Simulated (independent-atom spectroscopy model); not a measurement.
**TbFe₁₀Mo₂: electron-excited X-ray lines**

Material: TbFe₁₀Mo₂, density 8.67 g/cm³ (from a DFT-relaxed cell). Calculated thin-foil intensities (RBEB ionisation, xraylib yields and rates) for an ideal detector. Only a fixed set of main lines is modelled (Kα, Kβ; from Sc Lℓ, Lη, Lα, Lβ1-4,6,15, Lγ1-3; from Gd Mα and Mβ, which are rough), and Siegbahn partners within 80 eV are merged at their weighted mean. Lines under 0.5 % are left out.

Input settings:

```yaml
task: "edx"
elements: ["Tb", "Fe", "Mo"]
counts: [1, 10, 2]
density: 8.67   # g/cm^3
beam_energy: 60.0   # keV
range_end: 40   # keV
```

Conditions: 60 keV beam, spectrum up to 40 keV.

```csv
energy (keV),assignment,relative intensity
0.615,Fe Lℓ,10.1
0.628,Fe Lη,2.7
0.704,"Fe Lα1,2",94.9
0.718,Fe Lβ1,27.1
0.792,"Fe Lβ3,4",5.4
1.239,"Tb Mα1,2",7.5
1.272,Tb Mβ,2.9
2.016,Mo Lℓ,0.96
2.293,"Mo Lα1,2",25.2
2.395,Mo Lβ1,9.1
2.467,"Mo Lβ3,4",2.0
2.518,"Mo Lβ2,15",0.85
6.269,"Tb Lα1,2",9.2
6.400,"Fe Kα1,2",100.0
6.940,Tb Lβ4,0.76
6.977,Tb Lβ1,4.0
7.058,"Fe Kβ1,3",13.4
7.097,Tb Lβ3,1.1
7.367,"Tb Lβ2,15",1.5
8.105,Tb Lγ1,0.69
17.374,Mo Kα2,2.2
17.479,Mo Kα1,4.1
19.601,"Mo Kβ1,3",1.1
```

Q: How do the shares of the listed intensity compare with the atomic fractions?

A: Fe: 77.6 % of the intensity, 76.9 % of the atoms; Mo: 13.9 % of the intensity, 15.4 % of the atoms; Tb: 8.4 % of the intensity, 7.7 % of the atoms. Ionisation cross sections and fluorescence yields differ from line to line.
